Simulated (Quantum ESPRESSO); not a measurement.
Band energies of HgS

```xyz
4
Lattice="4.1964 0.0000 0.0000 -2.0982 3.6342 0.0000 0.0000 0.0000 6.8703" Properties=species:S:1:pos:R:3 pbc="T T T"
S      2.0982     1.2114     6.0106
S      0.0000     2.4228     2.5755
Hg     2.0982     1.2114     3.4359
Hg     0.0000     2.4228     0.0008
```

PBE (pw.x of Quantum ESPRESSO, ONCV potentials, no spin-orbit coupling); path ΓMKΓALHA,LM,KH; energies in eV from the Fermi level.

```
k (1/Å)  point  band 22  band 23  band 24  band 25  band 26  band 27  band 28  band 29
-------  -----  -------  -------  -------  -------  -------  -------  -------  -------
0.00         Γ    -0.89    -0.89    -0.47    -0.09    -0.01    -0.01     1.42     6.07
0.43              -2.67    -2.34    -1.54    -0.59    -0.45     1.63     2.71     4.85
0.86         M    -4.26    -2.94    -2.15    -1.38    -0.90     2.29     2.89     4.95
0.99              -4.26    -2.94    -2.25    -1.43    -1.03     2.44     3.04     4.94
1.36         K    -4.56    -3.32    -1.99    -1.99    -1.74     3.40     3.40     4.63
1.47              -4.31    -3.22    -2.28    -1.72    -1.65     3.20     3.49     4.69
2.03              -2.06    -1.97    -1.36    -0.38    -0.34     1.31     2.49     5.15
2.36         Γ    -0.89    -0.89    -0.47    -0.09    -0.01    -0.01     1.42     6.07
2.59              -1.55    -0.77    -0.77    -0.15    -0.15     0.85     1.47     5.65
2.82         A    -2.88    -0.47    -0.47    -0.47    -0.47     1.46     1.46     5.50
3.04              -2.96    -0.97    -0.97    -0.64    -0.64     1.96     1.96     5.18
3.58              -4.64    -1.60    -1.60    -1.50    -1.50     2.40     2.40     4.86
3.68         L    -4.81    -1.59    -1.59    -1.54    -1.54     2.37     2.37     4.87
3.98              -4.80    -2.27    -2.27    -1.41    -1.41     2.87     2.87     5.30
4.18         H    -4.86    -2.55    -2.55    -1.38    -1.38     3.03     3.03     5.75
4.45              -4.40    -2.11    -2.11    -1.44    -1.44     2.92     2.92     5.25
4.91              -3.03    -1.14    -1.14    -0.75    -0.75     2.16     2.16     5.07
5.18         A    -2.88    -0.47    -0.47    -0.47    -0.47     1.46     1.46     5.50
5.18         L    -4.81    -1.59    -1.59    -1.54    -1.54     2.37     2.37     4.87
5.64         M    -4.26    -2.94    -2.15    -1.38    -0.90     2.29     2.89     4.95
5.64         K    -4.56    -3.32    -1.99    -1.99    -1.74     3.40     3.40     4.63
6.10         H    -4.86    -2.55    -2.55    -1.38    -1.38     3.03     3.03     5.75
```

At this level the gap is closed or nearly so: along the path the highest valence and lowest conduction bands touch, or overlap by less than 0.6 eV, a zero-gap or semimetallic result; the valence top lies at Γ, the conduction bottom at Γ. Semilocal functionals close the gaps of some narrow-gap semiconductors, so this alone doesn't show that the compound has none.

Spin-orbit coupling is left out, which matters for elements this heavy: edges can move by tenths of an eV.

Geometry of the Materials Project entry, not relaxed at this level.

This is not the ordinary phase of the substance; no match was found in the copy of COD used, and its stability was not checked.
